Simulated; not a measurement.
## Structures of Ni2C: which is lowest?

Plane-wave DFT with scalar-relativistic PAW potentials, cutoff 420 eV, Γ-centred meshes chosen by cell and gap, Gaussian smearing with energies taken to zero width. Every cell was relaxed (cell and atoms) in a run of its own, within the symmetry of its start. Functional: PBEsol.

Relaxed structures (starts from databases or built by putting these elements on another compound's sites):
A. Pnnm, 6 atoms in the computed cell, a = 4.083 Å, b = 4.678 Å, c = 2.891 Å; sites (symmetry × multiplicity) Ni ..m × 4, C ..2/m × 2; start: built
B. P6_3/mmc, 6 atoms in the computed cell, a = 3.199 Å, c = 6.101 Å; sites (symmetry × multiplicity) Ni -3m. × 2 + -6m2 × 2, C -6m2 × 2; start: built

Problem. Rank them by energy. Could pressure change the order?

Solution.
| structure | group | E − E(lowest) (meV/atom) | V (Å³/atom) | gap on mesh (eV) |
| --- | --- | --- | --- | --- |
| A | Pnnm | 0.0 | 9.20 | 0.00 |
| B | P6_3/mmc | 441 | 9.01 | 0.00 |

A is lowest, 441 meV/atom under B. The two lowest differ in volume by under 3 %, too little for a first-order estimate of what pressure does to that pair (other pairs aren't weighed here); with rigid cells even 3 % in favour of the higher one would need about 256 GPa. Other structures may lie lower than all of these, and vibrations aren't counted.

Spin polarisation was left out, and a magnetic state may lie lower.

Of two timed runs behind this (PBEsol cell relaxation; inputs of 6 atoms), the shorter took 72 s of wall time and the longer 2.2 min, on 1 to 2 threads of Arm Neoverse V1 or Intel Xeon at 2.5 GHz (Skylake/Cascade Lake). Launch command of the longer: `dft run input.yaml --threads 1 --pin off --max-ram 2560MiB --backend cpu --events-out ev --progress --plain --runs-dir out`. The hosts were shared, and the program was a development build.
